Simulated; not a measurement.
## GaGe$_{3}$ under strains and displacements

These are results of DFT PBEsol, scalar-relativistic, plane waves, PAW, not measurements.

Cutoff 420 eV; k points 12×12×12 on the computed 4-atom cell (Γ-centred); Gaussian smearing, width 0.10 eV; no spin polarisation.

Reference cell:

```
CELL_PARAMETERS angstrom
0.00000 3.38717 3.38717
3.38717 0.00000 3.38717
3.38717 3.38717 0.00000
ATOMIC_POSITIONS crystal
Ga 0.00000 0.00000 0.00000
Ge 0.25000 0.25000 0.25000
Ge 0.75000 0.75000 0.75000
Ge 0.50000 0.50000 0.50000
```

Each variant moves atoms of this cell by the vectors given, if any (Å), and then applies a symmetric strain (tensor components, Cartesian axes). The reference cell isn't relaxed at this level. Energies are per atom at zero smearing, counted from the lowest variant. Pressure is positive in compression.

1. strain (xx yy zz yz xz xy, %) 0.33 0.33 0.33 0.00 0.00 0.00
2. strain (xx yy zz yz xz xy, %) -3.46 -3.46 -3.46 0.00 0.00 0.00
3. strain (xx yy zz yz xz xy, %) 0.53 0.53 0.53 0.00 0.00 0.00

```csv
result,ΔE (meV/atom),P (GPa)
A,5.9,-4.01
B,8.9,-4.31
C,0.0,3.80
```

Problem. Which variant gave which result?

Solution. A is 1, B is 3, C is 2. The pressure falls as the cell grows: from the smallest volume to the largest the variants are 2, 1, 3.

Time and hardware: 3 timed runs behind this (PBEsol single point; inputs of 4 atoms) took 21 to 25 s of wall time each, on one thread (processor not recorded). Launch command: `dft run input.yaml --threads 1 --pin off --max-ram 1331MiB --backend cpu --events-out ev --progress --plain --runs-dir out`. The program was a development build.
